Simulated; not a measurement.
SrSnO3:
```
CELL_PARAMETERS angstrom
      4.10677     0.00000     0.00000
      0.00000     4.10677     0.00000
      0.00000     0.00000     4.10677
ATOMIC_POSITIONS crystal
  Sr 0.50000 0.50000 0.50000
  Sn 0.00000 0.00000 0.00000
  O  0.50000 0.00000 0.00000
  O  0.00000 0.50000 0.00000
  O  0.00000 0.00000 0.50000
```

DFT-PBE with PAW potentials gives a gap of 1.02 eV without spin–orbit coupling, maximum at R, minimum at Γ.

Q: What happens when spin–orbit coupling is switched on?

A: The gap stays essentially unchanged, to 1.02 eV; maximum at R, minimum at Γ.

Q: Give the electron effective mass with spin–orbit coupling.

A: 0.18 mₑ (isotropic).

Space group Pm-3m (cubic perovskite). The first step of the workflow began from a Materials Project structure, measured or hypothetical; the Crystallography Open Database files this formula in space group No. 221, but the cells were not matched. Its standing as an ambient phase is unchecked. Symmetry was held in the PBE relaxation. At this level the phase is dynamically unstable (imaginary phonons).

Potentials: the later of the program's two PAW sets.
